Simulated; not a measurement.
Input:

Input:
```yaml
crystal:
  lattice:
    - [0.0, 2.2496414378, 2.2496414378]
    - [2.2496414378, 0.0, 2.2496414378]
    - [2.2496414378, 2.2496414378, 0.0]
  atoms:
    - { symbol: Ru, position: [0.0, 0.0, 0.0] }
    - { symbol: N, position: [0.75, 0.75, 0.75] }
kpoints:
  mp_grid: { grid: [16, 16, 16] }
basis: { xc_grid: 2 }
hamiltonian:
  xc: pbesol
  pseudopotentials: { kind: paw }
scf:
  occupations: { method: gaussian, width: 0.05 }
relax:
  f_tol: 0.002
  max_steps: 60
  cell: { stress_tol: 0.03 }
output: { eigenvalues: true }
```

Output (shortened):

```
Pseudopotential: Ru, paw, valence charge 16
Pseudopotential: N, paw, valence charge 5
Functional definition: PBEsol
Crystal: 2 atoms, lattice volume = 22.770 Å³
Basis set: ecut = 420 eV, 459 PW (Γ), exchange–correlation on 48×48×48 points (8 copies of the dense FFT grid, shifted against one another)
Bands: 15, of which v1, the nominal top of the filled ones, is band 11 counted from 1 (10 counted from 0)
Symmetry: 24 space group operations
Space group: F-43m (ITA 216), of the structure as read, at distance tolerance 2.8e-5 Å
k-points: 145 of 4096 (time reversal used)
SCF iter   1: F=—  HF=-6194.647378 eV  |F-HF|=—  |Δ(HF+E_count)|=         —  Δρ=1.43e-2  dr2=3.17e-2  ethr=1.77e-3  ⟨swp⟩=5.3  Hψ=12124  notcnv=0
preconditioner: auto → none
SCF iter   2: F=—  HF=-6194.643224 eV  |F-HF|=—  |Δ(HF+E_count)|=   4.15e-3  Δρ=8.29e-3  dr2=1.23e-2  ethr=1.51e-4  ⟨swp⟩=2.0  Hψ=3929  notcnv=0  defer=62
SCF iter   3: F=—  HF=-6194.641723 eV  |F-HF|=—  |Δ(HF+E_count)|=   1.50e-3  Δρ=1.24e-3  dr2=2.48e-4  ethr=5.86e-5  ⟨swp⟩=2.2  Hψ=3785  notcnv=0  defer=62
SCF iter   4: F=—  HF=-6194.641643 eV  |F-HF|=—  |Δ(HF+E_count)|=   7.98e-5  Δρ=2.72e-4  dr2=1.00e-5  ethr=1.18e-6  ⟨swp⟩=2.3  Hψ=3595  notcnv=0  defer=62
SCF iter   5: F=—  HF=-6194.641646 eV  |F-HF|=—  |Δ(HF+E_count)|=   2.71e-6  Δρ=4.37e-5  dr2=3.23e-7  ethr=4.77e-8  ⟨swp⟩=2.0  Hψ=3509  notcnv=0  defer=62
SCF iter   6: F=-6194.641646 eV  HF=-6194.641646 eV  |F-HF|=7.28e-11  |Δ(HF+E_count)|=   4.53e-8  Δρ=5.53e-6  dr2=1.82e-9  ethr=4.76e-10  ⟨swp⟩=6.3  Hψ=9956  notcnv=0
SCF 1 converged in 6 iterations: F = -6194.641646 eV  dr2 = 1.82e-9
relax step   1: F+E_penalty+E_count = -6194.64164596 eV  Δ(F+E_penalty+E_count) = +0.000e0 eV  max|allowed force component| = 3.123e-17 eV/Å  Δτ_max = 0.0000 Å  P = -0.035 GPa  Ω = 22.770 Å³  (6 SCF iters, dr2 threshold 1.00e-7 eV, accepted)
Crystal: 2 atoms, lattice volume = 22.768 Å³
iter 1 solved again at ethr=8.84e-10 eV; its pass at ethr=3.10e-3 eV (dr2=1.86e-7 eV) is discarded
SCF iter   1: F=—  HF=-6194.641651 eV  |F-HF|=—  |Δ(HF+E_count)|=         —  Δρ=2.84e-5  dr2=1.84e-7  ethr=8.84e-10  ⟨swp⟩=2.4  Hψ=11805  notcnv=0
preconditioner: auto → none
SCF iter   2: F=—  HF=-6194.641653 eV  |F-HF|=—  |Δ(HF+E_count)|=   2.02e-6  Δρ=1.12e-5  dr2=3.17e-8  ethr=8.75e-10  ⟨swp⟩=1.0  Hψ=2175  notcnv=0
iter 3 did not close the SCF: its close was put off for the readings that it lacked (scf_convergence_deferred on its scf_iter line)
SCF iter   3: F=-6194.641653 eV  HF=-6194.641653 eV  |F-HF|=1.61e-10  |Δ(HF+E_count)|=   6.15e-9  Δρ=1.44e-6  dr2=2.67e-10  ethr=1.51e-10  ⟨swp⟩=1.3  Hψ=2361  notcnv=0
iter 4 did not close the SCF: its close was put off for the readings that it lacked (scf_convergence_deferred on its scf_iter line)
SCF iter   4: F=-6194.641653 eV  HF=-6194.641653 eV  |F-HF|=1.09e-11  |Δ(HF+E_count)|=  6.09e-11  Δρ=3.96e-7  dr2=2.24e-11  ethr=1.27e-12  ⟨swp⟩=2.6  Hψ=3665  notcnv=0
iter 5 did not close the SCF: its close was put off for the readings that it lacked (scf_convergence_deferred on its scf_iter line)
SCF iter   5: F=-6194.641653 eV  HF=-6194.641653 eV  |F-HF|=0.00e0  |Δ(HF+E_count)|=  3.64e-12  Δρ=4.11e-8  dr2=2.83e-13  ethr=1.00e-12  ⟨swp⟩=1.0  Hψ=2175  notcnv=0
iter 6 did not close the SCF: its close was put off for the readings that it lacked (scf_convergence_deferred on its scf_iter line)
SCF iter   6: F=-6194.641653 eV  HF=-6194.641653 eV  |F-HF|=2.73e-12  |Δ(HF+E_count)|=  9.09e-13  Δρ=6.80e-9  dr2=4.66e-15  ethr=1.00e-12  ⟨swp⟩=1.0  Hψ=2175  notcnv=0
SCF iter   7: F=-6194.641653 eV  HF=-6194.641653 eV  |F-HF|=0.00e0  |Δ(HF+E_count)|=  9.09e-13  Δρ=1.71e-9  dr2=4.46e-16  ethr=1.00e-12  ⟨swp⟩=1.2  Hψ=4952  notcnv=0
SCF 2 converged in 7 iterations: F = -6194.641653 eV  dr2 = 4.46e-16
relax step   2: F+E_penalty+E_count = -6194.64165339 eV  Δ(F+E_penalty+E_count) = -7.425e-6 eV  max|allowed force component| = 4.915e-17 eV/Å  Δτ_max = 0.0000 Å  P = -0.003 GPa  Ω = 22.768 Å³  energy of the carried Pulay correction = +7.129e-6 eV  (7 SCF …
Crystal: 2 atoms, lattice volume = 22.768 Å³
iter 1 solved again at ethr=3.64e-8 eV; its pass at ethr=3.10e-3 eV (dr2=7.65e-6 eV) is discarded
SCF iter   1: F=—  HF=-6194.641650 eV  |F-HF|=—  |Δ(HF+E_count)|=         —  Δρ=1.28e-6  dr2=2.86e-10  ethr=3.64e-8  ⟨swp⟩=3.0  Hψ=17415  notcnv=0
preconditioner: auto → none
SCF iter   2: F=—  HF=-6194.641653 eV  |F-HF|=—  |Δ(HF+E_count)|=   3.62e-6  Δρ=7.45e-7  dr2=1.01e-10  ethr=1.36e-12  ⟨swp⟩=3.0  Hψ=5004  notcnv=0
SCF iter   3: F=—  HF=-6194.641653 eV  |F-HF|=—  |Δ(HF+E_count)|=  1.27e-11  Δρ=4.64e-7  dr2=3.83e-11  ethr=1.00e-12  ⟨swp⟩=1.0  Hψ=2175  notcnv=0
SCF iter   4: F=—  HF=-6194.641653 eV  |F-HF|=—  |Δ(HF+E_count)|=  7.28e-12  Δρ=2.64e-7  dr2=1.22e-11  ethr=1.00e-12  ⟨swp⟩=1.0  Hψ=2175  notcnv=0
SCF iter   5: F=—  HF=-6194.641653 eV  |F-HF|=—  |Δ(HF+E_count)|=  9.09e-13  Δρ=2.09e-7  dr2=7.60e-12  ethr=1.00e-12  ⟨swp⟩=1.0  Hψ=2175  notcnv=0
iter 6 did not close the SCF: its close was put off for the readings that it lacked (scf_convergence_deferred on its scf_iter line)
SCF iter   6: F=-6194.641653 eV  HF=-6194.641653 eV  |F-HF|=0.00e0  |Δ(HF+E_count)|=    0.00e0  Δρ=9.68e-8  dr2=1.61e-12  ethr=1.00e-12  ⟨swp⟩=1.0  Hψ=2175  notcnv=0
iter 7 did not close the SCF: its close was put off for the readings that it lacked (scf_convergence_deferred on its scf_iter line)
SCF iter   7: F=-6194.641653 eV  HF=-6194.641653 eV  |F-HF|=1.82e-12  |Δ(HF+E_count)|=    0.00e0  Δρ=4.35e-8  dr2=3.33e-13  ethr=1.00e-12  ⟨swp⟩=1.0  Hψ=2175  notcnv=0
iter 8 did not close the SCF: its close was put off for the readings that it lacked (scf_convergence_deferred on its scf_iter line)
SCF iter   8: F=-6194.641653 eV  HF=-6194.641653 eV  |F-HF|=0.00e0  |Δ(HF+E_count)|=  1.82e-12  Δρ=1.23e-8  dr2=2.67e-14  ethr=1.00e-12  ⟨swp⟩=1.0  Hψ=2175  notcnv=0
iter 9 did not close the SCF: its close was put off for the readings that it lacked (scf_convergence_deferred on its scf_iter line)
SCF iter   9: F=-6194.641653 eV  HF=-6194.641653 eV  |F-HF|=1.82e-12  |Δ(HF+E_count)|=  9.09e-13  Δρ=3.18e-9  dr2=1.93e-15  ethr=1.00e-12  ⟨swp⟩=1.0  Hψ=2175  notcnv=0
SCF iter  10: F=-6194.641653 eV  HF=-6194.641653 eV  |F-HF|=0.00e0  |Δ(HF+E_count)|=  9.09e-13  Δρ=2.50e-10  dr2=2.38e-18  ethr=1.00e-12  ⟨swp⟩=2.0  Hψ=5993  notcnv=0
SCF 3 converged in 10 iterations: F = -6194.641653 eV  dr2 = 2.38e-18
relax step   3: F+E_penalty+E_count = -6194.64165339 eV  Δ(F+E_penalty+E_count) = -1.819e-12 eV  max|allowed force component| = 3.932e-17 eV/Å  Δτ_max = 0.0000 Å  P = -0.003 GPa  Ω = 22.768 Å³  stress off target by 3.33e-3 GPa  SCF on the basis re-selected at …
basis re-selected at this cell: Δ(F+E_penalty+E_count) = -1.819e-12 eV, ΔP =  0.000 GPa vs the last step
the relaxation is at rest under the 24 symmetry operations that the run kept from its start: a minimum is not shown …
SCF converged after 10 iterations
Stability not checked: this state was not tested for a lower state beside it, because too few of the mixer's solves of this state at the end of the SCF gave a …
Free energy (F): -6194.641653 eV
Harris-Foulkes:  -6194.641653 eV  (|F-HF|=0.00e0)
Internal energy: -6194.639746 eV  (E = F + TS)
E sigma→0 (E₀):  -6194.640700 eV
Entropy (-TS):   -0.001907 eV (-0.953 meV/atom)
Fermi energy:    17.008191 eV
--- Per-component energies (eV) ---
  E_band       = -127.551843
  E_kinetic    = 644.269734
  E_local      = -1780.505022  (includes V_loc(G=0)·N_el)
  E_nonlocal   = 393.059863
  E_hartree    = 585.443730
  E_xc         = -247.699848
  E_vxc        = -313.001055  (∫ρ·V_xc dr)
  E_paw        = -3522.451439  (= ΣΔE_a)
  E_vpaw       = -242.262672  (= ΣTr[D̂ρ^β])
  E_aug_tail   = -0.000151  (compensation charges beyond the density's cutoff)
  E_ewald      = -2267.038009
  E_core_change = 0.281395  (= ΣΔE_core)
  E_smearing   = -0.001907  (= −TS)
  E_closure    = 0.000000  (closes the sum)
  Σ components = -6194.641653   (vs F -6194.641653, Δ=0.00e0)
  [band-id]    e_kinetic+e_local+e_nonlocal+2·e_hartree+e_vxc+e_vpaw+e_augmentation_tail = -127.551843   (vs E_band -127.551843, Δ=4.47e-9)
--- Forces (eV/Å), atoms counted from 1 ---
  atom   1  Ru     0.00000000     0.00000000     0.00000000
  atom   2  N      0.00000000     0.00000000     0.00000000
  max |Σ_I F_I| component: 1.18e-16 eV/Å
--- Stress (GPa, compression-positive) ---
       -0.003332       0.000000       0.000000
        0.000000      -0.003332       0.000000
        0.000000       0.000000      -0.003332
  P = ⅓ Tr σ = -0.0033 GPa (-0.033 kbar)
--- Band table (eV; the first three rows and the last of 145) ---
  k-point 0: bands = ["-56.1598", "-26.1419", "-26.1419", "-26.1419", "0.0020", "9.7063", "9.7063", "9.7063", "15.3109", "15.3109", "18.2417", "21.5716", "21.5716", "21.5716", "31.8662"]
  k-point 1: bands = ["-56.1589", "-26.1517", "-26.1433", "-26.1433", "0.0455", "9.6697", "9.7403", "9.7403", "15.2844", "15.2844", "18.4179", "21.4455", "21.5633", "21.5633", "31.1974"]
  k-point 2: bands = ["-56.1564", "-26.1795", "-26.1474", "-26.1474", "0.1681", "9.5879", "9.8350", "9.8350", "15.2239", "15.2239", "18.8702", "21.1242", "21.5149", "21.5149", "29.8345"]
  k-point 144: bands = ["-56.1290", "-26.3370", "-26.2874", "-26.2357", "1.3422", "9.7790", "11.2408", "12.0452", "14.0737", "15.1271", "16.7135", "17.9845", "19.6376", "27.2424", "28.4494"]
--- Relaxed structure (2 steps of the walk, 2 accepted, 1 SCFs on fresh bases) ---
  F+E_penalty+E_count = -6194.64165339 eV   max|allowed force component| = 3.932e-17 eV/Å   (the final SCF, on the basis selected at the relaxed cell)
  cell:  # Å, volume = 22.7679 Å³
    - [0.0, 2.249559122236815, 2.249559122236815]
    - [2.249559122236815, 0.0, 2.249559122236815]
    - [2.249559122236815, 2.249559122236815, 0.0]
  atoms:
    - { symbol: Ru, position: [0.0, 0.0, 0.0] }
    - { symbol: N, position: [0.75, 0.75, 0.75] }
```

Cost: roughly 40 core-seconds on shared cores.

The workflow started from a Materials Project entry (that database holds measured and hypothetical structures alike); the Crystallography Open Database copy checked does not list it. Whether it is the stable phase at ambient conditions was not checked. The cell was relaxed with PBEsol under the symmetry of its start; its stability against distortions is not shown here. The run is not spin-polarised. Its formation energy is positive at this level, so the cell may be metastable or incomplete. Spin–orbit coupling is left out wherever it is not named.

Potentials: the later of the program's two PAW sets.

The program is a plane-wave DFT code.
